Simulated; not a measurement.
# ²⁰⁹Bi NMR of the central transition in Li₄Bi₂S₇

Cell: a computed structure from the Materials Project (it need not be an observed phase).

Space group P2_1/c (No. 14); a = 6.1714, b = 12.5587, c = 8.8355 Å, β = 123.58°.

```csv
site,Wyckoff,site symmetry,x,y,z
Li1,4e,1,0.3584,0.6121,0.5243
Li2,4e,1,0.7114,0.8332,0.8798
Bi,4e,1,0.1498,0.9734,0.3598
S13,4e,1,0.9027,0.2359,0.7053
S14,4e,1,0.2963,0.2289,0.3851
S15,2a,-1,0.0000,0.0000,0.0000
S16,4e,1,0.6871,0.4858,0.7616
```

One atom of each set is listed.

Level of theory: DFT, r2SCAN, plane waves and PAW, scalar-relativistic, 500 eV cutoff, Γ-centred 6×3×4 k-points, Fermi–Dirac smearing 0.02 eV.

²⁰⁹Bi has I = 9/2 and Q = -516.0 mb (Pyykkö 2018); at 28.2 T its Larmor frequency is ν₀ = 196.3 MHz (from the bare nuclear moment; shielding lowers the observed one by a per cent or two). Only the quadrupole interaction is simulated: positions count from each site's isotropic chemical shift, and shift anisotropy, dipolar and J coupling are left out.

Simulated pattern of one Bi site (static powder, Gaussian broadening 500 kHz):

offset (kHz), height and a bar:
```
  -9895.8          0 
  -9233.3         11 ###
  -8570.8         30 #########
  -7908.4         33 ##########
  -7245.9         34 ##########
  -6583.4         36 ###########
  -5920.9         38 ###########
  -5258.4         41 ############
  -4596.0         43 #############
  -3933.5         47 ##############
  -3271.0         52 ###############
  -2608.5         58 #################
  -1946.0         67 ####################
  -1283.5         88 ##########################
   -621.1         95 ############################
     41.4         88 ##########################
    703.9        100 ##############################
   1366.4         67 ####################
   2028.9         38 ###########
   2691.3         33 ##########
   3353.8         30 #########
   4016.3         27 ########
   4678.8         10 ###
   5341.3          0
```

Q: Which |C_Q| and η does the pattern imply?

A: The pattern spans 13708 kHz before broadening and its centre of gravity is at -1844 kHz, which fixes P_Q; the places of the horns and steps fix η. That gives P_Q = 511 MHz, |C_Q| = 462 MHz and η = 0.81. The sign of C_Q can't be read from the pattern.

The largest force is 0.3 eV/Å, so the atoms aren't at the calculated equilibrium and relaxing them would move these values. Spin–orbit coupling is left out, which by the program's warning shifts gradients at and beside Bi by some per cent, and by up to a factor of two. Newer work puts Q(²⁰⁹Bi) near −420 mb, which would lower these couplings by about a fifth.

Run time: the run behind this (26 atoms in its input) took 2.7 min (wall time) on one thread of Intel Xeon 6975P-C (Granite Rapids). Launch command: `dft run input.yaml --threads 1 --pin off --max-ram 2560MiB --backend cpu --events-out ev --progress --plain --runs-dir out`. The host was shared, so the time is rough. The program was a development build.
